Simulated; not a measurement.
Simulated powder pattern, Co Kα, λ = 1.79026 Å (kinematic, ideal powder, no thermal factors, no anomalous dispersion; the 30 strongest lines at most, above 1 %, up to 2θ = 90°):

| 2θ (°) | I/Imax (%) |
|---|---|
| 23.52 | 100 |
| 27.22 | 53 |
| 38.88 | 41 |
| 45.94 | 52 |
| 48.11 | 15 |
| 56.15 | 7.2 |
| 61.71 | 22 |
| 63.50 | 20 |
| 70.40 | 15 |
| 75.38 | 17 |
| 83.45 | 4.9 |
| 88.23 | 18 |
| 89.81 | 11 |

The pattern belongs to a structure relaxed with plane-wave PAW PBE+D3(BJ).

The compound is Cs.

Q: Give the crystal system and the lattice parameters.

A: cubic, Fm-3m; a = 7.608 Å.

The workflow started from a Materials Project entry (that database holds measured and hypothetical structures alike); the Crystallography Open Database files this formula in space group No. 225, but the cells were not matched. It is not the phase usual at ambient conditions (space group No. 229). The cell was relaxed with PBE+D3(BJ) under the symmetry of its start; whether a distortion lowers the energy is not shown. The pairwise dispersion correction was not fitted to metals. Spin–orbit coupling is left out wherever it is not named.

Potentials: the later of the program's two PAW sets.
